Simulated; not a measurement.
## Structures of CdSn2: which is lowest?

Plane-wave DFT with scalar-relativistic PAW potentials, cutoff 420 eV, Γ-centred meshes chosen by cell and gap, Gaussian smearing with energies taken to zero width. Every cell was relaxed (cell and atoms) in a run of its own, within the symmetry of its start. Functional: PBEsol.

Relaxed structures (starts from databases or built by putting these elements on another compound's sites):
A. I4/mcm, 6 atoms in the computed cell, a = 7.325 Å, c = 5.690 Å; sites (symmetry × multiplicity) Cd 422 × 4, Sn m.2m × 8; start: built
B. I4/mmm, 3 atoms in the computed cell, a = 3.414 Å, c = 12.824 Å; sites (symmetry × multiplicity) Sn 4mm × 4, Cd 4/mmm × 2; start: built

Question: Rank them by energy. Could pressure change the order?

Answer:
| structure | group | E − E(lowest) (meV/atom) | V (Å³/atom) | gap on mesh (eV) |
| --- | --- | --- | --- | --- |
| B | I4/mmm | 0.0 | 24.91 | 0.00 |
| A | I4/mcm | 21.7 | 25.44 | 0.00 |

B is lowest, 22 meV/atom under A. The lowest is also the densest of these, so pressure wouldn't bring one of the others in at first order. Other structures may lie lower than all of these, and vibrations aren't counted.

Run times: of two timed runs behind this (PBEsol cell relaxation; inputs of 3 to 6 atoms), the shorter took 88 s of wall time and the longer 4.4 min, on one thread of Arm Neoverse V1 or Intel Xeon 6975P-C (Granite Rapids). The hosts were shared, so the times are rough. The program was a development build.
